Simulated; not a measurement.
CsEuCl3 (cubic perovskite, Pm-3m) under volume change, r²SCAN in a plane-wave PAW code, scaled uniformly.

```json
[
 {"V (Å³/atom)": "32.490", "E − E(relaxed) (meV/atom)": "25.5", "P (GPa)": "2.78", "gap on the k-mesh (eV)": "1.00"},
 {"V (Å³/atom)": "33.561", "E − E(relaxed) (meV/atom)": "(withheld)", "P (GPa)": "(withheld)", "gap on the k-mesh (eV)": "(withheld)"},
 {"V (Å³/atom)": "34.632", "E − E(relaxed) (meV/atom)": "2.5", "P (GPa)": "0.77", "gap on the k-mesh (eV)": "1.13"},
 {"V (Å³/atom)": "35.704", "E − E(relaxed) (meV/atom)": "0.0", "P (GPa)": "0.00", "gap on the k-mesh (eV)": "1.12"},
 {"V (Å³/atom)": "36.775", "E − E(relaxed) (meV/atom)": "(withheld)", "P (GPa)": "(withheld)", "gap on the k-mesh (eV)": "(withheld)"},
 {"V (Å³/atom)": "37.846", "E − E(relaxed) (meV/atom)": "8.5", "P (GPa)": "-1.21", "gap on the k-mesh (eV)": "1.12"},
 {"V (Å³/atom)": "38.917", "E − E(relaxed) (meV/atom)": "18.2", "P (GPa)": "-1.67", "gap on the k-mesh (eV)": "1.13"}
]
```

Question: Complete the blanks.

Answer: 
- 36.775, E − E(relaxed) (meV/atom): 2.3
- 36.775, P (GPa): -0.65
- 36.775, gap on the k-mesh (eV): 1.11
- 33.561, E − E(relaxed) (meV/atom): 10.7
- 33.561, P (GPa): 1.69
- 33.561, gap on the k-mesh (eV): 1.11

Question: What does a third-order Birch–Murnaghan fit give for V₀, B₀ and B′?

Answer: V₀ = 35.70 Å³/atom, B₀ = 23.7 GPa, B′ = 4.6.

The workflow started from a Materials Project entry (that database holds measured and hypothetical structures alike); the Crystallography Open Database copy checked does not list it. Its standing as an ambient phase is unchecked. The cell was relaxed with r²SCAN under the symmetry of its start; whether a distortion lowers the energy is not shown. Magnetic state: ferromagnetic, chosen from 3 collinear starts compared on coarse meshes (ties went to the first, and starts can fall back to one state), not a proven ground state. Caveat: open 4f shells can settle in a state that is not the lowest. Other orbital occupations within this spin state were not tried. No Hubbard U is applied. Spin–orbit coupling is left out wherever it is not named.

Potentials: the later of the program's two PAW sets.
